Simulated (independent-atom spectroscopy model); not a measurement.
Calculated: refractive index n = 1 − δ + i β from Henke atomic scattering factors, independent atoms; the tables cover 30 eV to 30 keV.

The intended calculation: AlNiF₅, density 3.676 g/cm³, photon energy 12398.4 eV.

Question: This was typed. What does the program do?

```yaml
formula: Al5NiF
density: 3.676   # g/cm3
photon_energy: 12398.4   # eV
```

Answer: It runs and returns δ = 4.798e-06, β = 1.208e-07. The atom counts were typed in reverse order, Al₅NiF for AlNiF₅. The sound input gives δ = 4.748e-06 and β = 1.242e-07.
